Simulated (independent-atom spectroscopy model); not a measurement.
Calculated for a thin film: kinematic factor at the mean atomic weight, Rutherford cross section in the laboratory frame with L'Ecuyer screening, area = atoms × cross section. Energy loss, isotope splitting and nuclear resonances are left out, resolution is ideal, and atoms about as light as the ion give no peak. Conditions: 2 MeV ⁴He ions, scattering angle 170°.

Task: Which composition gives this spectrum?

```
energy (keV)  relative intensity
         725                35.5
         995                 8.0
        1194                45.6
        1668               100.0
```

In this model the signal per atom, relative to the largest, is 0.0394 for the peak at 725, 0.0796 for the peak at 995, 0.152 for the peak at 1194, 1.00 for the peak at 1668.

A. Na₂Sr₂P₂O₉
B. NaSrPO₄
C. Na₂Sr₂PO₁₈
D. NaSrP₃O₉

Result: D. Assignments: 725 O, 995 Na, 1194 P, 1668 Sr. Intensity over signal per atom gives O 35.5/0.0394 ≈ 900, Na 8.0/0.0796 ≈ 100, P 45.6/0.152 ≈ 300, Sr 100.0/1.00 ≈ 100, in the ratio 9 : 1 : 3 : 1.
